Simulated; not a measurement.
# Sr2AtN (space group R-3m, from a cell of Sr2IN)

The computed numbers are results of PBEsol, scalar-relativistic (no spin polarisation) in a plane-wave PAW code at 600 eV, Γ-centred 8×8×8 mesh, 0.05 eV Gaussian smearing; PAW files: the program's generated set soft_2.

```cif
data_structure
_symmetry_space_group_name_H-M 'R-3m:H'
_symmetry_Int_Tables_number 166
_cell_length_a 3.9914
_cell_length_b 3.9914
_cell_length_c 23.5867
_cell_angle_alpha 90.000
_cell_angle_beta 90.000
_cell_angle_gamma 120.000
_cell_volume 325.42
loop_
_atom_site_label
_atom_site_type_symbol
_atom_site_symmetry_multiplicity
_atom_site_Wyckoff_symbol
_atom_site_fract_x
_atom_site_fract_y
_atom_site_fract_z
_atom_site_occupancy
Sr1 Sr 6 c 0.33333 0.66667 0.88860 1
At1 At 3 a 0.00000 0.00000 0.00000 1
N1 N 3 b 0.66667 0.33333 0.83333 1
```

This is a trial structure made by placing the elements on a prototype's sites, so it needn't be the stable form.

The cell above was scaled in volume, and shape and atoms were relaxed at each volume within its symmetry. Energies are counted from the cell above.

The cell is relaxed to zero pressure at this level.

```json
{"V (Å³/atom)": "26.03", "ΔE (meV/atom)": "6.6", "P (GPa)": "2.0", "gap on the mesh (eV)": "1.71"}
{"V (Å³/atom)": "26.58", "ΔE (meV/atom)": "1.6", "P (GPa)": "1.0", "gap on the mesh (eV)": "1.63"}
{"V (Å³/atom)": "27.12", "ΔE (meV/atom)": "0.0", "P (GPa)": "0.0", "gap on the mesh (eV)": "1.55"}
{"V (Å³/atom)": "27.66", "ΔE (meV/atom)": "1.4", "P (GPa)": "-0.8", "gap on the mesh (eV)": "1.48"}
{"V (Å³/atom)": "28.20", "ΔE (meV/atom)": "5.6", "P (GPa)": "-1.6", "gap on the mesh (eV)": "1.40"}
```

(1) What do the points give for the equilibrium volume, the bulk modulus and its pressure derivative (third-order Birch–Murnaghan)?

Answer:

(1) V0 = 27.12 Å³/atom, B0 = 45 GPa, B0′ = 4.5.

B0·V0 = 44.8 GPa × 27.12 Å³ = 7.58 eV/atom sets the scale: near the minimum ΔE ≈ ½ B0 V0 x², with x = V/V0 − 1, and a pressure of 0.4 GPa squeezes the volume by about 1 %. At the ends of the curve: x = −4.0 % predicts 6.1 meV/atom and the run gives 6.6; x = +4.0 % predicts 6.0 meV/atom and the run gives 5.6. Compression costs more and expansion less than the parabola says, since the crystal stiffens as it shrinks; B0′ measures that.

Kohn–Sham gaps of semilocal functionals lie under measured ones, often by a third or more. Scalar-relativistic only: spin–orbit splittings of the heavy atoms' levels are missing. The cutoff lies a little under the one recommended for one of the datasets.

Wall time of the runs with 4 atoms in the input, where recorded: PBEsol single point, 7.4 s; PBEsol fixed-volume relaxation (4 runs), 8.7 to 9.8 s each. They ran on 4 threads (processor not recorded). Each time covers all that its run computed. The program was a development build.
